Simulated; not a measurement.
A starting guess for GeMo₂C:

```yaml
crystal:
  lattice:
    - [3.04755, 0.00000, 0.00000]
    - [-1.52378, 2.63926, 0.00000]
    - [0.00000, 0.00000, 13.14887]
  atoms:
    - { symbol: Ge, position: [0.66667, 0.33333, 0.25000] }
    - { symbol: Ge, position: [0.33333, 0.66667, 0.75000] }
    - { symbol: Mo, position: [0.66667, 0.33333, 0.91065] }
    - { symbol: Mo, position: [0.33333, 0.66667, 0.08935] }
    - { symbol: Mo, position: [0.33333, 0.66667, 0.41065] }
    - { symbol: Mo, position: [0.66667, 0.33333, 0.58935] }
    - { symbol: C, position: [0.00000, 0.00000, 0.00000] }
    - { symbol: C, position: [0.00000, 0.00000, 0.50000] }
```

Question: What pressure and largest force component does plane-wave PAW PBE find here?

Answer: 2.9 GPa and 0.12 eV/Å.

Question: Cell and atoms are relaxed under the start's symmetry. What changes?

Answer: The volume grows by 1.4 % and the energy changes by -20 meV/atom; space group P6_3/mmc. Structure at the end of this first relaxation, on a coarse k-mesh:
```yaml
crystal:
  lattice:
    - [3.12901, 0.00000, 0.00000]
    - [-1.56450, 2.70980, 0.00000]
    - [0.00000, 0.00000, 12.64314]
  atoms:
    - { symbol: Ge, position: [0.66667, 0.33333, 0.25000] }
    - { symbol: Ge, position: [0.33333, 0.66667, 0.75000] }
    - { symbol: Mo, position: [0.66667, 0.33333, 0.91041] }
    - { symbol: Mo, position: [0.33333, 0.66667, 0.08959] }
    - { symbol: Mo, position: [0.33333, 0.66667, 0.41041] }
    - { symbol: Mo, position: [0.66667, 0.33333, 0.58959] }
    - { symbol: C, position: [0.00000, 0.00000, 0.00000] }
    - { symbol: C, position: [0.00000, 0.00000, 0.50000] }
```

The start of the workflow was typed in or built on a structure type; neither database checked (COD, Materials Project) lists it. Whether it is the stable phase at ambient conditions was not checked. The PBE relaxation kept the symmetry of its start; whether a distortion lowers the energy is not shown. No spin polarisation was allowed.

Potentials: the later of the program's two PAW sets.
